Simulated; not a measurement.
# CsMg: forces and stress

The cell: CsMg in a generated model structure, strained or displaced out of its symmetry, 2 atoms, 94.07 Å³ an atom.

Lattice vectors (Å):
```
-2.3939 -5.8132  1.2277
 4.0081 -5.0272 -0.3745
 1.5680 -3.0869  5.3057
```

```tsv
atom	x	y	z (fractional)
Cs1	0.7051	0.5944	0.0082
Mg2	0.9331	0.8547	0.1596
```

DFT with all electrons, LAPW (development build of 0.2); PBE, scalar-relativistic, point nuclei, basis target 0.25 meV an atom. Sampling: 2×2×2 (shift 0.5, 0.5, 0.5) k-points, Fermi–Dirac smearing of 0.15 eV. No spin polarisation. With so few k-points the values aren't converged over the zone. Atoms are numbered as listed.

Task: What forces and stress does this run give?

Result: 
Forces in eV/Å:
```
Cs1 -0.109  0.523 -0.208
Mg2  0.109 -0.523  0.208
```

Stress tensor (GPa, compression positive), pressure 0.27 GPa:
```
-0.24 -0.50  0.05
-0.50  1.47 -0.65
 0.05 -0.65 -0.43
```

Timing: the PBE single point behind this (2 atoms in its input) took 5 s on one thread (processor not recorded). Command: `dft run in.yaml --backend cpu --pin off --plain --threads 1 --events-out e.ndjson --runs-dir o`. The host was shared, so the time is rough.
